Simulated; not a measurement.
### Question
S in space group P2/c (No. 13; Pearson symbol mP32) is relaxed with r²SCAN in a plane-wave PAW code. What lattice parameters of the conventional cell result?

### Answer
a = 8.392 Å, b = 13.432 Å, c = 9.537 Å, β = 122.3°.

### Question
Give the free coordinates with the occupied sites.

### Answer
In one choice of origin and axes:

```csv
atom,site,symmetry,x,y,z
S,4g,1,0.3547,0.6506,0.1796
S,4g,1,0.1932,0.4208,0.1616
S,4g,1,0.2565,0.5545,0.2847
S,4g,1,0.4145,0.3240,0.2966
S,4g,1,0.0830,0.2078,0.8775
S,4g,1,0.2468,0.0223,0.5129
S,4g,1,0.6941,0.1126,0.5511
S,4g,1,0.1451,0.1178,0.3145
```

### Question
Is it a metal or does it have a gap at this level?

### Answer
A gap of 2.60 eV.

The workflow started from a Materials Project entry (that database holds measured and hypothetical structures alike); the Crystallography Open Database files this formula in space group No. 13, but the cells were not matched. It is not the phase usual at ambient conditions (space group No. 70). The r²SCAN relaxation kept the symmetry of its start; its stability against distortions is not shown here. A crystal of weakly bound molecules computed without a dispersion correction: the cell and the soft elastic constants depend strongly on that.

Potentials: the earlier of the program's two PAW sets.
